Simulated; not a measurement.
# Stationary points along a deformation path in MgAgF3

These are results of an electronic-structure code, DFT PBEsol, scalar-relativistic, plane waves, PAW, not measurements. Cutoff 420 eV, Γ-centred 8×8×8 k-points, Gaussian smearing of 0.05 eV. No spin polarisation. Energies are free energies at this smearing, counted from the undisturbed cell; pressure is positive in compression.

The starting cell (as given, not relaxed at this level; it stands at -4.2 GPa, and it needn't be the usual structure):

```
CELL_PARAMETERS angstrom
3.98822 0.00000 0.00000
0.00000 3.98822 0.00000
0.00000 0.00000 3.98822
ATOMIC_POSITIONS crystal
Mg 0.00000 0.00000 0.00000
Ag 0.50000 0.50000 0.50000
F 0.50000 0.00000 0.00000
F 0.00000 0.50000 0.00000
F 0.00000 0.00000 0.50000
```

At fixed volume and fractional coordinates, lengths along (0.577, 0.577, 0.577) are scaled against those across it; ρ is that ratio over its starting value. V = 12.687 Å³/atom. Δσ is the stress along the axis less the mean stress across it (compression positive).

| ρ | ΔE (meV/atom) | Δσ (GPa) | space group |
| --- | --- | --- | --- |
| 0.500 | 892.6 | 62.29 | R-3m |
| 0.710 | 188.5 | 21.38 | R-3m |
| 1.000 | 0.0 | 0.00 | Pm-3m |
| 1.410 | 186.1 | -21.67 | R-3m |
| 2.000 | 923.1 | -62.24 | R-3m |

Question: How does the stress give the slope of the energy, and where is the energy stationary?

Answer: Along the path d ln(length) is 2/3 d ln ρ on the axis and −1/3 d ln ρ across it, so dE/d ln ρ = −(2/3) V Δσ: the energy falls with ρ where Δσ is positive. Δσ vanishes or changes sign at ρ = 1.000 (Pm-3m), a minimum at 0.0 meV/atom. Pairs of stationary points between two samples would go unseen, and could change a minimum read from distant neighbours into a maximum. At ρ = 1.000 the cell is cubic, where symmetry alone makes the stress isotropic and the slope zero.

The gap closes along the scan, which can put kinks into the curve.

Symmetry holds off the tilts and polar distortions that many cubic perovskites undergo.

Time and hardware: 5 of the runs behind this (PBEsol single point; inputs of 5 atoms) took 6.5 to 13 s of wall time each (median 12 s), on one thread (processor not recorded). Launch command: `dft run input.yaml --threads 1 --pin off --max-ram 1228MiB --backend cpu --events-out ev --progress --plain --runs-dir out`. The program was a development build.
